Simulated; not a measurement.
**LaHg$_{2}$: stiffness from a series of strains**

```yaml
crystal:
  lattice:
    - [4.96000, 0.00000, 0.00000]
    - [-2.48000, 4.29549, 0.00000]
    - [0.00000, 0.00000, 3.65000]
  atoms:
    - { symbol: La, position: [0.00000, 0.00000, 0.00000] }
    - { symbol: Hg, position: [0.33333, 0.66667, 0.45000] }
    - { symbol: Hg, position: [0.66667, 0.33333, 0.55000] }
```

Atoms are numbered in the order listed.

The cell is COD entry 1538192, as deposited and not checked against the literature; nothing was relaxed.

Spin–orbit coupling is left out, though it moves levels of the heavy atoms by tenths of an eV or more.

Theory: DFT, PBEsol, all-electron LAPW, scalar-relativistic.

Settings: a Γ-centred 10×10×11 k mesh, Fermi–Dirac smearing of 0.03 eV, basis error target 0.5 meV/atom, no spin polarisation.

The strain is applied along the Cartesian axes of the cell as listed (the other components stay zero). Fractional coordinates are held (clamped ions).

σ is the change of stress from the unstrained cell, whose pressure is -0.75 GPa (positive in compression); in σ tension is positive, so slopes are stress–strain coefficients at that pressure. In a metal the k mesh adds noise.

Only quantities that a quadratic follows smoothly over the whole series are listed; rougher ones are left out.

```csv
εxx = εyy,σzz (GPa),σxx (GPa)
-0.0200,-1.79,-4.18
0.0000,0.00,0.00
0.0100,0.73,1.70
0.0200,1.38,3.18
```

Task: Fit the series and read off the stiffness at zero strain.

Result: Least-squares fits y = p0 + p1 x + p2 x² to the rows give σzz (GPa): p1 = 79.2, p2 = -500; σxx (GPa): p1 = 184, p2 = -1200. So C13 + C23 = 79 GPa and C11 + C12 = 184 GPa, for these axes.

Task: One run, at εxx = εyy = -0.0100, is withheld. Predict its row.

Result: The fits give -0.85, -1.97; the run gave -0.83, -1.96.

Timing: 5 timed runs behind this (inputs of 3 atoms) needed 4.5 to 5.6 min of wall time each (median 5.2 min), on one thread of Arm Neoverse N1 or Arm Neoverse V1. Launch command: `dft run input.yaml --threads 1 --pin off --max-ram 4096MiB --backend cpu --events-out ev --progress --plain --runs-dir out`. The hosts were shared, and the program was a development build.
